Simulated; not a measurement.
Relaxed-ion elastic tensor of Cu3Au (Cu3Au type, Pm-3m) in GPa (Voigt order), DFT-r²SCAN with PAW potentials; density 12.36 g/cm³, 13.02 Å³ per atom.

|  | 1 | 2 | 3 | 4 | 5 | 6 |
|---|---|---|---|---|---|---|
| 1 | 201 | 141 | 141 | 0.0 | 0.0 | 0.0 |
| 2 | 141 | 201 | 141 | 0.0 | 0.0 | 0.0 |
| 3 | 141 | 141 | 201 | 0.0 | 0.0 | 0.0 |
| 4 | 0.0 | 0.0 | 0.0 | 73.4 | 0.0 | 0.0 |
| 5 | 0.0 | 0.0 | 0.0 | 0.0 | 73.4 | 0.0 |
| 6 | 0.0 | 0.0 | 0.0 | 0.0 | 0.0 | 73.4 |

Question: Is the crystal mechanically stable?

Answer: Yes: the smallest eigenvalue of C is 60.2 GPa.

Question: Work out the Voigt, Reuss and Hill averages.

Answer: K_V = 161, K_R = 161, K_H = 161; G_V = 56.1, G_R = 46.6, G_H = 51.3 GPa.

Question: Give Young's modulus, Poisson's ratio, Pugh's ratio and the universal anisotropy index.

Answer: E = 9KG/(3K + G) = 139 GPa; ν = 0.36; K/G = 3.14 (ductile by the Pugh limit of 1.75); A_U = 5G_V/G_R + K_V/K_R − 6 = 1.02.

Question: Estimate the sound speeds and the Debye temperature.

Answer: v_l = √((K + 4G/3)/ρ) = 4310 m/s, v_t = √(G/ρ) = 2040 m/s, mean 2290 m/s; Θ = (h/k)(3n/4πV)^(1/3) v_m = 290 K.

Question: Give the Zener ratio and Young's modulus along [100], [110] and [111].

Answer: A = 2C44/(C11 − C12) = 2.44; 1/E = S11 − 2(S11 − S12 − S44/2)Γ with Γ = 0, 1/4, 1/3 gives 85.0, 146, 191 GPa.

The cell was relaxed with r²SCAN under the symmetry of its start; of distortions, only those at the zone centre were tested. The run is not spin-polarised. As this level gives no gap, shear constants depend on the k-mesh and smearing (Fermi–Dirac, 0.1 eV here). Spin–orbit coupling is left out wherever it is not named.

Potentials: the later of the program's two PAW sets.
